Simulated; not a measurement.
NaSnPCO7: Electric field gradients

The cell is a Materials Project structure (computed, not necessarily an observed phase), atoms as given.

Space group P2_1/m (No. 11); a = 5.3319, b = 6.5878, c = 8.7925 Å, β = 91.74°.

| site | Wyckoff | site symmetry | x | y | z |
| --- | --- | --- | --- | --- | --- |
| Na | 2e | m | 0.2293 | 0.2500 | 0.0855 |
| Sn | 2e | m | 0.2196 | 0.7500 | 0.3322 |
| P | 2e | m | 0.2754 | 0.2500 | 0.4305 |
| C | 2e | m | 0.2972 | 0.7500 | 0.0463 |
| O9 | 2e | m | 0.6672 | 0.2500 | 0.0924 |
| O10 | 2e | m | 0.0677 | 0.7500 | 0.1061 |
| O11 | 2e | m | 0.4796 | 0.7500 | 0.1539 |
| O12 | 4f | 1 | 0.2118 | 0.0662 | 0.3259 |
| O14 | 2e | m | 0.8724 | 0.7500 | 0.4218 |
| O15 | 2e | m | 0.5594 | 0.2500 | 0.4749 |

One atom of each set is listed.

Computed with an electronic-structure code: DFT, r2SCAN, plane waves and PAW, scalar-relativistic, 500 eV cutoff, Γ-centred 4×3×3 k-points, Fermi–Dirac smearing 0.02 eV.

Conventions: |V_zz| ≥ |V_yy| ≥ |V_xx|, η = (V_xx − V_yy)/V_zz, C_Q = eQV_zz/h.

23Na: I = 3/2, Q = 104.0 mb; O-17: I = 5/2, Q = -25.58 mb. Quadrupole moments are those of Pyykkö's year-2017 table.

**Question.** What field gradients does the calculation give at each kind of site?

**Answer.** 

| site | atoms | first shell | V_zz (10²¹ V/m²) | η | C_Q (MHz) |
| --- | --- | --- | --- | --- | --- |
| Na | 2 | 5 O at 2.28–2.65 Å; also 1 O at 3.00 Å | 1.75 | 0.89 | 4.39 |
| Sn | 2 | 6 O at 2.03–2.12 Å | -3.88 | 0.57 | – |
| P | 2 | 4 O at 1.54–1.55 Å | -0.22 | 0.55 | – |
| C | 2 | 3 O at 1.24–1.35 Å | 2.54 | 0.75 | – |
| O9 | 2 | 1 C at 1.24 Å; also 2 Na at 2.33–3.00 Å | -12.86 | 0.61 | 7.95 |
| O10 | 2 | 1 C at 1.35 Å, 1 Sn at 2.12 Å, 1 Na at 2.28 Å | 11.86 | 0.11 | -7.33 |
| O11 | 2 | 1 C at 1.34 Å, 1 Sn at 2.12 Å, angle 93°; also 1 Na at 2.65 Å | 11.95 | 0.14 | -7.39 |
| O12 | 4 | 1 P at 1.55 Å, 1 Sn at 2.08 Å, angle 139°; also 1 Na at 2.44 Å | 11.67 | 0.39 | -7.22 |
| O14 | 2 | 1 P at 1.54 Å, 1 Sn at 2.03 Å, angle 145° | 12.39 | 0.25 | -7.66 |
| O15 | 2 | 1 P at 1.55 Å, 1 Sn at 2.04 Å, angle 138° | 12.36 | 0.31 | -7.65 |


Sn, P, C have no stable isotope with a ground-state quadrupole moment in the table, so no C_Q is given.

At this cell the principal stresses reach 6 GPa in size with r2SCAN, which can matter for small gradients. The largest force is 1.0 eV/Å, so the atoms aren't at the calculated equilibrium and relaxing them would move these values. Without spin–orbit coupling (the program notes it for Sn) the gradients can shift by some per cent, and by up to a factor of two, as the program warns. With these PAW files V_zz is typically within 2 to 3 % of all-electron values, but misses above 10 % occur on Sn.

The run behind this (22 atoms in its input) took 1.8 min of wall time on one thread of Arm Neoverse V1. Launch command: `dft run input.yaml --threads 1 --pin off --max-ram 2560MiB --backend cpu --events-out ev --progress --plain --runs-dir out`. The host was shared, and the program was a development build.
